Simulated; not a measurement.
Consider the following.

PbS:
```cif
data_PbS
_chemical_formula_sum 'S1 Pb1'
_space_group_name_H-M_alt 'P 1'
_space_group_IT_number 1
_cell_length_a 4.22450
_cell_length_b 4.22450
_cell_length_c 4.22450
_cell_angle_alpha 60.000
_cell_angle_beta 60.000
_cell_angle_gamma 60.000
loop_
_space_group_symop_operation_xyz
  'x, y, z'
loop_
_atom_site_label
_atom_site_type_symbol
_atom_site_fract_x
_atom_site_fract_y
_atom_site_fract_z
_atom_site_occupancy
S1 S 0.00000 0.00000 0.00000 1
Pb1 Pb 0.50000 0.50000 0.50000 1
```

This is the r²SCAN-relaxed structure.

Question: All from the unnamed program at the r²SCAN level (PAW), unless another level is named. Estimate the Bader charges.

Answer: S -1.06, Pb +1.06 e.

Space group Fm-3m (rock salt). The r²SCAN relaxation kept the symmetry of its start; of distortions, only those at the zone centre were tested. Spin–orbit coupling is left out wherever it is not named.

Potentials: the later of the program's two PAW sets.
